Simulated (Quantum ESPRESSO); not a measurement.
Field gradients of CO2 from a PBE PAW density (pw.x of a modified build of Quantum ESPRESSO, JTH datasets) with the all-electron reconstruction of Petrilli and co-workers, 22.5 Ha, k-mesh 4×4×4 through Γ:

```
CO2
1.0
    5.49707     0.00000     0.00000
    0.00000     5.49707     0.00000
    0.00000     0.00000     5.49707
C O
4 8
Direct
  0.00000   0.00000   0.00000
  0.50000   0.00000   0.50000
  0.50000   0.50000   0.00000
  0.00000   0.50000   0.50000
  0.12254   0.12254   0.12254
  0.87746   0.87746   0.87746
  0.37746   0.87746   0.62254
  0.62254   0.12254   0.37746
  0.62254   0.37746   0.87746
  0.37746   0.62254   0.12254
  0.87746   0.62254   0.37746
  0.12254   0.37746   0.62254
```
Geometry: a computed entry of the Materials Project; it was not checked against measured cells. It is CO2 in Pa-3; whether this form has been observed was not checked. Stability against distortions was not tested.

Vzz is the sum of three terms, each taken along its main axis: the smooth valence density, the ions (nucleus and frozen core) with the augmentation charges of all other spheres, and the all-electron minus smooth density in the atom's own sphere. The split hangs on the datasets.  Cores are frozen. Against all-electron runs on small test molecules, this scheme's |Vzz| missed by +9 % on C, −2 to +6 % on O.

```tsv
site	smooth valence density	ions and other spheres	own sphere	Vzz (a.u.)
C (atoms 1, 2, 3, 4)	-2.140	1.934	___	___
O (atoms 5, 6, 7, 8, 9, 10, …)	-0.571	0.809	___	___
```

### Question
What belongs in the gaps?

### Answer

- C (atoms 1, 2, 3, 4), own sphere: -0.311
- C (atoms 1, 2, 3, 4), Vzz (a.u.): -0.518
- O (atoms 5, 6, 7, 8, 9, 10, …), own sphere: 0.481
- O (atoms 5, 6, 7, 8, 9, 10, …), Vzz (a.u.): 0.719
